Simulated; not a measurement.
## ⁸⁷Rb NMR of the central transition in RbSb4F13

Cell: an entry of the Crystallography Open Database (COD) whose atoms were relaxed with PBE, the cell held.

Space group I4/m (No. 87); a = 9.6350, c = 6.5630 Å.

| site | Wyckoff | site symmetry | x | y | z |
| --- | --- | --- | --- | --- | --- |
| Rb | 2b | 4/m.. | 0.0000 | 0.0000 | 0.5000 |
| Sb | 8h | m.. | 0.2771 | 0.9937 | 0.0000 |
| F6 | 2a | 4/m.. | 0.0000 | 0.0000 | 0.0000 |
| F7 | 8h | m.. | 0.3766 | 0.9386 | 0.5000 |
| F11 | 16i | 1 | 0.1126 | 0.7918 | 0.7780 |

One atom of each set is listed; the run and its k-mesh use a cell of 18 atoms with edges of 7.56, 7.56, 7.56 Å.

Method: Kohn–Sham DFT, PBE, plane waves and PAW, scalar-relativistic, 420 eV cutoff, Γ-centred 5×5×5 k-points, Fermi–Dirac smearing 0.02 eV.

⁸⁷Rb has I = 3/2 and Q = 133.5 mb (Pyykkö 2018); at 23.5 T its Larmor frequency is ν₀ = 328.6 MHz. Only the quadrupole interaction is simulated: positions count from each site's isotropic chemical shift, and J coupling is left out, as are shift anisotropy and dipolar coupling, which fast spinning averages.

**Question.** Simulate the second-order pattern (fast magic-angle spinning, Gaussian broadening 0.3 kHz) of site Rb (14 F at 2.92–3.68 Å).

**Answer.** The calculation gives C_Q = -7.07 MHz and η = 0.00, so ν_Q = 3.54 MHz and the centre of gravity lies at -11.6 ppm (-3.81 kHz).

```
offset (kHz)  height
      -9.900       0
      -9.609       1
      -9.317       4
      -9.026       5
      -8.734       5
      -8.442       5
      -8.151       5
      -7.859       5
      -7.568       5
      -7.276       5
      -6.985       6
      -6.693       6
      -6.402       6
      -6.110      31
      -5.819      78
      -5.527      53
      -5.236      42
      -4.944      38
      -4.653      35
      -4.361      34
      -4.069      33
      -3.778      33
      -3.486      34
      -3.195      35
      -2.903      36
      -2.612      39
      -2.320      43
      -2.029      51
      -1.737      71
      -1.446     100
      -1.154      22
      -0.863       0
```

An axis of threefold or higher order runs through Rb, so V_zz lies along it and η is zero.

Without spin–orbit coupling (the program notes it for Rb) the gradients can shift by some per cent, and by up to a factor of two, as the program warns. The database positions were far from equilibrium, so the relaxed structure may not be the compound's real one.

The run behind this (18 atoms in its input) took 1.9 min (wall time) on one thread of Intel Xeon 6975P-C (Granite Rapids), with a peak memory of 0.93 GiB. Command: `dft run input.yaml --threads 1 --pin off --max-ram 3072MiB --backend cpu --events-out ev --progress --plain --runs-dir out`. The host was shared, and the program was a development build.
